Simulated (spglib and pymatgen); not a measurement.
ZnS structure problem

The cell below is in an arbitrary setting: basis, origin, orientation and order of atoms are not standard.

```
CELL_PARAMETERS angstrom
     -0.17539     2.83534    -2.63397
    -49.97881   -17.98041   -18.87592
   -101.36141   -35.38316   -34.18766
ATOMIC_POSITIONS crystal
  S  0.71485 0.27462 0.20297
  S  0.36292 0.62655 0.55490
  S  0.40002 0.58945 0.51780
  S  0.95558 0.03388 0.96223
  S  0.89998 0.08948 0.01783
  S  0.49255 0.49692 0.42527
  S  0.25182 0.73765 0.66600
  S  0.30742 0.68205 0.61040
  S  0.01108 0.97838 0.90673
  S  0.84448 0.14498 0.07333
  S  0.60375 0.38572 0.31407
  S  0.77035 0.21912 0.14747
  S  0.54815 0.44132 0.36967
  S  0.14078 0.84868 0.77703
  S  0.45552 0.53395 0.46230
  S  0.08518 0.90428 0.83263
  S  0.19632 0.79315 0.72150
  S  0.65925 0.33022 0.25857
  Zn 0.38612 0.60335 0.53170
  Zn 0.47875 0.51072 0.43907
  Zn 0.64535 0.34412 0.27247
  Zn 0.88618 0.10328 0.03163
  Zn 0.34912 0.64035 0.56870
  Zn 0.83058 0.15888 0.08723
  Zn 0.75645 0.23302 0.16137
  Zn 0.12688 0.86258 0.79093
  Zn 0.29352 0.69595 0.62430
  Zn 0.58985 0.39962 0.32797
  Zn 0.44172 0.54775 0.47610
  Zn 0.23802 0.75145 0.67980
  Zn 0.94168 0.04778 0.97613
  Zn 0.07128 0.91818 0.84653
  Zn 0.53425 0.45522 0.38357
  Zn 0.99728 0.99218 0.92053
  Zn 0.18242 0.80705 0.73540
  Zn 0.70095 0.28852 0.21687
```

**Question.** Determine the space group and list the independent atoms.

**Answer.** Trigonal, point group 3m, Pearson symbol hR36; the primitive cell holds 36 atoms. Sites, in one of the equivalent choices of origin:

Space group R3m, hexagonal axes (No. 160); a = b = 3.874 Å, c = 168.974 Å, α = β = 90.00°, γ = 120.00°

```
atom  site  symmetry       x       y       z
----  ----  --------  ------  ------  ------
Zn      3a        3m  0.0000  0.0000  0.0000
Zn      3a        3m  0.0000  0.0000  0.0555
Zn      3a        3m  0.0000  0.0000  0.1111
Zn      3a        3m  0.0000  0.0000  0.1666
Zn      3a        3m  0.0000  0.0000  0.2222
Zn      3a        3m  0.0000  0.0000  0.2777
Zn      3a        3m  0.0000  0.0000  0.3518
Zn      3a        3m  0.0000  0.0000  0.4074
Zn      3a        3m  0.0000  0.0000  0.4629
Zn      3a        3m  0.0000  0.0000  0.5185
Zn      3a        3m  0.0000  0.0000  0.5925
Zn      3a        3m  0.0000  0.0000  0.6481
Zn      3a        3m  0.0000  0.0000  0.7037
Zn      3a        3m  0.0000  0.0000  0.7593
Zn      3a        3m  0.0000  0.0000  0.8148
Zn      3a        3m  0.0000  0.0000  0.8704
Zn      3a        3m  0.0000  0.0000  0.9074
Zn      3a        3m  0.0000  0.0000  0.9630
S       3a        3m  0.0000  0.0000  0.0138
S       3a        3m  0.0000  0.0000  0.0694
S       3a        3m  0.0000  0.0000  0.1250
S       3a        3m  0.0000  0.0000  0.1805
S       3a        3m  0.0000  0.0000  0.2361
S       3a        3m  0.0000  0.0000  0.2916
S       3a        3m  0.0000  0.0000  0.3657
S       3a        3m  0.0000  0.0000  0.4212
S       3a        3m  0.0000  0.0000  0.4768
S       3a        3m  0.0000  0.0000  0.5323
S       3a        3m  0.0000  0.0000  0.6064
S       3a        3m  0.0000  0.0000  0.6620
S       3a        3m  0.0000  0.0000  0.7176
S       3a        3m  0.0000  0.0000  0.7731
S       3a        3m  0.0000  0.0000  0.8287
S       3a        3m  0.0000  0.0000  0.8842
S       3a        3m  0.0000  0.0000  0.9213
S       3a        3m  0.0000  0.0000  0.9768
```

Coordinates from mp-1196782 of the Materials Project (computed, not measured). By spglib and pymatgen, symprec 0.01 Å.
